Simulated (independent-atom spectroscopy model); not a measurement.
## GeRh: electron backscattering and penetration

Material: GeRh, density 9.711 g/cm³ (from a cell in the Crystallography Open Database). Simulated by single-scattering Monte Carlo in a thick homogeneous target (6000 tracks per energy, so values carry statistical noise): Dirac partial-wave elastic cross sections of free atoms and continuous slowing down by the Joy-Luo formula, without straggling or secondary electrons. Tracks are followed down to 3 % of the beam energy or 100 eV, whichever is larger.

Beam tilt 60° from the normal.

| beam (keV) | backscatter coefficient | mean exit energy / beam energy | depth holding 99 % of tracks (nm) | median deposition depth (nm) | radius holding 90 % of exits (nm) |
| --- | --- | --- | --- | --- | --- |
| 2 | 0.51 | 0.74 | 26 | 5.6 | 16 |
| 3 | 0.53 | 0.76 | 45 | 11 | 27 |
| 20 | 0.55 | 0.80 | 870 | 230 | 530 |

Run: 0.68 s of CPU time on 1 thread of Intel(R) Xeon(R) Processor @ 2.60GHz (shared host), peak memory 0.87 GiB.
